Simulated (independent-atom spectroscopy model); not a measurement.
Calculated for a thin film: kinematic factor at the mean atomic weight, Rutherford cross section in the laboratory frame with L'Ecuyer screening, area = atoms × cross section. Energy loss, isotope splitting and nuclear resonances are left out, resolution is ideal, and atoms about as light as the ion give no peak. Conditions: 2 MeV ⁴He ions, scattering angle 165°.

Question: Which composition gives this spectrum?

```tsv
energy (keV)	relative intensity
150	0.32
732	11.7
1477	22.1
1757	100.0
```

In this model the signal per atom, relative to the largest, is 0.00159 for the peak at 150, 0.0219 for the peak at 732, 0.221 for the peak at 1477, 1.00 for the peak at 1757.

A. Li₂Cr₃SbO₈
B. Li₆Cr₃Sb₃O₁₆
C. Li₁₂Cr₃Sb₅O₁₆
D. Li₁₂Cr₃SbO₃₂

Answer: B. Assignments: 150 Li, 732 O, 1477 Cr, 1757 Sb. Intensity over signal per atom gives Li 0.32/0.00159 ≈ 200, O 11.7/0.0219 ≈ 530, Cr 22.1/0.221 ≈ 100, Sb 100.0/1.00 ≈ 100, in the ratio 6 : 16 : 3 : 3.
